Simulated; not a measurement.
**GaCo₃: rattling a relaxed structure**

It was relaxed at this level from a Materials Project cell.

Level of theory: DFT PBE, scalar-relativistic, plane waves, PAW. Settings: cutoff 420 eV, Γ-centred mesh 18×18×18 on the computed 4-atom cell, Gaussian smearing of 0.10 eV; collinear spin from starting moments 0.0 1.5 1.5 1.5 μB.

The cell below (4 atoms, space group I4/mmm (No. 139)) is relaxed within its symmetry.

```xyz
4
Lattice="-1.8288 1.8288 3.4403 1.8288 -1.8288 3.4403 1.8288 1.8288 -3.4403" Properties=species:S:1:pos:R:3 pbc="T T T"
Ga    0.0000    0.0000    0.0000
Co    0.0000    1.8288    1.7201
Co    1.8288    0.0000    1.7201
Co    0.0000    0.0000    3.4403
```

For the test a repeat of it with 8 atoms (edges 4.30, 4.30, 5.17 Å) was strained at random (σ = 1.5 % a component), the atoms were moved at random (σ = 0.10 Å), and all was relaxed again on a coarse 6×6×4 mesh (in the run’s order of axes) with 0.20 eV smearing, with no symmetry imposed.

The magnetic state reached may not be the lowest.

**Question.** Is the structure stable against such a distortion?

**Answer.** It returns, within 1 meV/atom of the unmoved cell on that mesh and with the same symmetry when read at 0.1 Å (Cmcm at 0.01 Å, so small strains and shifts remain). No instability shows in this cell; modes of other wave vectors, which need another repeat, aren't tested.

Wall time of the runs, where recorded: PBE single point (8 atoms), 32 s; PBE cell relaxation (2 runs, 4 to 8 atoms), 6.8 to 8.7 min each. They ran on 4 threads of AMD EPYC 7R43 (Zen 3). Launch command: `dft run input.yaml --threads 4 --pin off --max-ram 8192MiB --backend cpu --events-out ev --progress --plain --runs-dir out`. This isn't a like-for-like benchmark. The hosts were shared, and the program was a development build.
